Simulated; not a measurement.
Rb2CuSbCl6 in space group Fm-3m (No. 225; Rb on 8c, Cu on 4b, Sb on 4a, Cl on 24e) at seven volumes, the unnamed program at the LDA level (PAW), atoms relaxed at each in a fixed cubic cell. One row is withheld.

| V (Å³/atom) | P (GPa) |
|---|---|
| 22.859 | 5.11 |
| 23.613 | 3.11 |
| 24.367 | 1.42 |
| 25.120 | 0.00 |
| 25.874 | ? |
| 26.627 | -2.18 |
| 27.381 | -3.01 |

### Question
Fit the shown pressures and predict the withheld one.

### Answer
P = (3/2)B₀(x^(7/2) − x^(5/2))[1 + (3/4)(B′ − 4)(x − 1)] with x = (V₀/V)^(2/3). Least squares on the six rows gives V₀ = 25.123 Å³/atom, B₀ = 43.1 GPa, B′ = 4.83. At V = 25.874, x = 0.9806 and P = -1.18 GPa. The run itself gave -1.19 GPa.

The workflow started from a Materials Project entry (that database holds measured and hypothetical structures alike); the Crystallography Open Database copy checked does not list it. Whether it is the stable phase at ambient conditions was not checked. Symmetry was held in the LDA relaxation; phonons show imaginary modes (37i cm⁻¹ at Γ), so this cubic structure is a saddle point, not a minimum, at this level. No spin polarisation was allowed. Scalar-relativistic: spin–orbit coupling is off unless named, which matters more the heavier the elements.

Potentials: the later of the program's two PAW sets.
